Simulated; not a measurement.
**B4PdRu2: a first pass over candidate cells**

The calculation used DFT PBE, scalar-relativistic, plane waves, PAW. Each cell gets a short relaxation within its symmetry: 420 eV, a coarse mesh through Γ, smearing of 0.2 eV, at most 16 steps to 0.08 eV/Å and 0.8 GPa. No spin polarisation. Energies are free energies per atom, good to about 0.1 eV/atom between metallic cells, end volumes are rough, and groups of ends are read at 0.1 Å.

The candidates are structure types from databases with the species swapped, cells proposed by chemical analogy and random cells on Wyckoff sites, with guessed sizes.

```tsv
#	made from	sites	V start (Å³/atom)
1	random sites (F-43m)	B 16e; Ru 4b, 4c; Pd 4d	12.7
2	random sites (P6/mmm)	B 2e, 2c; Ru 2d; Pd 1a	10.9
3	proposed by analogy (P3m1)	B 1b, 1c, 1c, 1b; Ru 1c, 1b; Pd 1a	10.1
4	Na2H4Pt cell (I4/mmm)	B 8h; Ru 4d; Pd 2a	11.1
5	random sites (P6/mmm)	B 3f, 1b; Ru 2d; Pd 1a	10.2
6	proposed by analogy (Imm2)	B 2b, 2b, 2a, 2a; Ru 2a, 2b; Pd 2a	9.9
7	random sites (P4/mmm)	B 2e, 2h; Ru 2h; Pd 1a	11.6
8	random sites (F-43m)	B 16e; Ru 4c, 4d; Pd 4a	11.3
9	proposed by analogy (R-3m)	B 6c, 6c; Ru 6c; Pd 3a	9.9
10	random sites (P6/mmm)	B 2e, 2c; Ru 2d; Pd 1b	11.9
11	random sites (P6/mmm)	B 3g, 1b; Ru 2d; Pd 1a	10.8
12	random sites (P4/mmm)	B 4m; Ru 2h; Pd 1c	12.4
13	random sites (P6/mmm)	B 4h; Ru 2d; Pd 1b	12.2
14	random sites (P6/mmm)	B 2e, 2d; Ru 2c; Pd 1b	12.3
15	proposed by analogy (Immm)	B 4j, 4i; Ru 4i; Pd 2b	9.9
16	random sites (P4/mmm)	B 2h, 2g; Ru 1b, 1a; Pd 1c	10.7
```

Task: Rank the ends, and say which starts fall together.

Result: The lowest end has space group P3m1 (No. 156) and 9.9 Å³/atom; only candidate 3 reaches it. The lowest start before relaxing, candidate 3, is that one. 2 other ends lie within 0.1 eV/atom of it, so the top isn't resolved yet.

| # | E start (eV/atom) | E end (eV/atom) | end group | V end (Å³/atom) | finished | same end as |
| --- | --- | --- | --- | --- | --- | --- |
| 3 | 0.05 | 0.00 | P3m1 | 9.9 | yes | - |
| 4 | 3.85 | 0.07 | I4/mmm | 9.7 | yes | - |
| 6 | 0.23 | 0.09 | Imm2 | 9.5 | yes | - |
| 15 | 0.36 | 0.11 | Immm | 9.6 | yes | - |
| 9 | 0.38 | 0.20 | R-3m | 10.3 | yes | - |
| 5 | 1.14 | 0.78 | P6/mmm | 9.9 | yes | - |
| 8 | 1.75 | 0.87 | F-43m | 11.4 | yes | - |
| 1 | 1.94 | 1.07 | F-43m | 11.1 | yes | - |
| 2 | 2.27 | 1.12 | P6/mmm | 11.6 | yes | - |
| 14 | 1.36 | 1.15 | P6/mmm | 11.6 | yes | 2 |
| 7 | 7.13 | 1.17 | P4/mmm | 11.0 | stopped early | - |
| 12 | 4.62 | 1.20 | P4/mmm | 15.9 | yes | - |
| 13 | 4.17 | 1.37 | P6/mmm | 14.7 | yes | - |
| 16 | 6.52 | 1.55 | P4/mmm | 12.8 | stopped early | - |
| 11 | 9.20 | 1.87 | P6/mmm | 20.7 | yes | - |
| 10 | 2.07 | 1.89 | P6/mmm | 13.1 | yes | - |

Energies count from the lowest end; groups are read at 0.1 Å. Cells stopped early, at the step cap or the time limit, are upper bounds. Ends are matched loosely, so a merged end can be a slightly distorted copy, and ends listed apart can be strained forms of one structure.

The runs shown took about 10 CPU minutes on Intel(R) Xeon(R) Platinum 8375C CPU @ 2.90GHz (Ice Lake), a shared host. Some candidate types were left out of the draw beforehand, so a known form may be missing.
